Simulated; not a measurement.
Data:

ZrCl4:
```xyz
10
Lattice="6.3650 0.0000 0.0000 0.0000 7.4777 0.0000 -2.0313 0.0000 5.9403" Properties=species:S:1:pos:R:3 pbc="T T T"
Zr    -1.5234     6.2094     4.4553
Zr    -0.5078     1.2683     1.4851
Cl     4.6988     2.7399     0.1132
Cl    -0.3651     4.7379     5.8271
Cl     0.6505     2.7399     2.8569
Cl     3.6832     4.7379     3.0834
Cl     0.4299     6.6838     2.9661
Cl     3.9038     0.7939     2.9742
Cl     4.9195     6.6838     0.0040
Cl    -0.5858     0.7939     5.9363
```

This is the r²SCAN+D4-relaxed structure. Tensor components refer to the Cartesian frame of this cell.

### Question
All from DFT-r²SCAN+D4 with PAW potentials, unless another level is named. Estimate the electron effective mass.

### Answer
3.0, 4.6, 29 mₑ (principal values).

### Question
And the hole effective mass?

### Answer
2.9 along x, 1.3 along y, 2.6 along z (mₑ).

### Question
Give the valence-band maximum.

### Answer
at Γ.

Space group P2/c. The workflow started from a Materials Project entry (that database holds measured and hypothetical structures alike); the Crystallography Open Database files this formula in space group No. 13, but the cells were not matched. Whether it is the stable phase at ambient conditions was not checked. The r²SCAN+D4 relaxation kept the symmetry of its start; its stability against distortions is not shown here. No spin polarisation was allowed. Scalar-relativistic: spin–orbit coupling is off unless named, which matters more the heavier the elements.

Potentials: the later of the program's two PAW sets.

Edges and masses are those of Kohn–Sham bands, whose gap is no quasiparticle gap.
